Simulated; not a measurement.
In DFT-HSE06 with PAW potentials, CsSnBr$_{3}$ in the cubic perovskite structure (Pm-3m) relaxes to a = 5.872 Å. Cs has 12 nearest neighbours from 4.15 Å (cuboctahedral); Sn has 6 nearest neighbours from 2.94 Å (octahedral).

It is gapped at this level: 1.03 eV (direct). The valence maximum lies at R and the conduction minimum at R.

An equation-of-state fit gives a bulk modulus of 20.7 GPa. Bader charges are Cs +0.90, Sn +1.24, Br -0.71 e.

Symmetry was held in the HSE06 relaxation. The volume moved by 18 % from the start of the relaxation. The hybrid was solved on a coarse mesh, the path and, where they were found, the r²SCAN edge points; its band edges are the extreme levels among these. Scalar-relativistic: spin–orbit coupling is off unless named, which matters more the heavier the elements.

Potentials: the later of the program's two PAW sets.
